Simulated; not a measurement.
La2O3 (La2O3 or Ni2Al3 type, P-3m1) at seven volumes, DFT-PBEsol with PAW potentials, shape and atoms relaxed at each. One row is withheld.

```
V (Å³/atom)  P (GPa)
-----------  -------
14.528         12.98
15.007          8.05
15.486             ?
15.965          0.00
16.443         -3.29
16.922         -6.12
17.401         -8.59
```

Question: Fit the shown pressures and predict the withheld one.

Answer: P = (3/2)B₀(x^(7/2) − x^(5/2))[1 + (3/4)(B′ − 4)(x − 1)] with x = (V₀/V)^(2/3). Least squares on the six rows gives V₀ = 15.964 Å³/atom, B₀ = 116 GPa, B′ = 3.59. At V = 15.486, x = 1.0205 and P = 3.72 GPa. The run itself gave 3.76 GPa.

The cell was relaxed with PBEsol under the symmetry of its start. Scalar-relativistic: spin–orbit coupling is off unless named, which matters more the heavier the elements.

Potentials: the earlier of the program's two PAW sets. The files were generated under PBE; for other functionals the program regenerates the frozen cores, and for LDA and PBEsol the local potential too.
